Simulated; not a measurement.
The relaxed structure here is a generated cell of Cr: the first start was made by placing the elements on the sites of a structure type, and the end was not matched to a known phase here, so it may be hypothetical. Known forms of Cr include space group No. 229.

One stationary structure of Cr. Space group P6₃/mmc (No. 194), AFLOW prototype A_hP4_194_ac (A3', as in La). Computed with r2SCAN (plane waves to 500 eV, PAW, scalar-relativistic).

```cif
data_Cr4
_chemical_formula_sum 'Cr4'
_space_group_name_H-M_alt 'P63/mmc'
_space_group_IT_number 194
_space_group_name_Hall '-P 6c 2c'
_cell_length_a 2.89263
_cell_length_b 2.89263
_cell_length_c 7.95461
_cell_angle_alpha 90.000
_cell_angle_beta 90.000
_cell_angle_gamma 120.000
loop_
_atom_site_label
_atom_site_type_symbol
_atom_site_symmetry_multiplicity
_atom_site_Wyckoff_symbol
_atom_site_fract_x
_atom_site_fract_y
_atom_site_fract_z
_atom_site_occupancy
Cr1 Cr 2 a 0.00000 0.00000 0.00000 1
Cr2 Cr 2 c 0.33333 0.66667 0.25000 1
```

For Cr, the volume per atom is 14.41 Å³ and the density comes out as 5.99 g/cm³. The band gap comes out as no gap (metallic) and the density of states at the Fermi level is about 0.97 states/eV/atom (0.05 eV Fermi–Dirac broadening, 18×18×6 k-mesh). The magnetic moment is net 0.08 μB/atom, ferrimagnetic (site moments of −2.86 μB on 2a and +3.00 μB on 2c), and the shortest distances comes out as Cr–Cr 2.60 Å. The k-mesh comes out as 18×18×6.

Spin state reached: ferrimagnetic (net 0.08 μB/atom), from parallel starting moments; other spin orders were not run from this start.

The run could not lose the symmetry of its start, so the end can be a saddle point.

All atoms sit on sites fixed by symmetry, so only the cell could relax.
